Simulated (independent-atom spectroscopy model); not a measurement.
Ion backscattering of Nd₃TaO₇

Material: Nd₃TaO₇, density 7.541 g/cm³ (from a DFT-relaxed cell). Calculated for a thin film: kinematic factor at the mean atomic weight, Rutherford cross section in the laboratory frame with L'Ecuyer screening, area = atoms × cross section. Energy loss, isotope splitting and nuclear resonances are left out, resolution is ideal, and atoms about as light as the ion give no peak.

Input settings:

```yaml
task: "rbs"
elements: ["Nd", "Ta", "O"]
counts: [3, 1, 7]
density: 7.541   # g/cm^3
ion: "H"
ion_energy: 0.3   # MeV
scattering_angle: 150   # deg
```

Conditions: 0.3 MeV ¹H ions, scattering angle 150°.

```tsv
energy (keV)	assignment	relative intensity	kinematic factor	cross section (b/sr)
237.1	O	4.3	0.7903	1.05
292.3	Nd	100.0	0.9743	57.2
293.8	Ta	48.8	0.9794	83.7
```

**Question.** How do the shares of the listed intensity compare with the atomic fractions?

**Answer.** Nd: 65.3 % of the intensity, 27.3 % of the atoms; Ta: 31.9 % of the intensity, 9.1 % of the atoms; O: 2.8 % of the intensity, 63.6 % of the atoms. The Rutherford cross section grows roughly as Z².
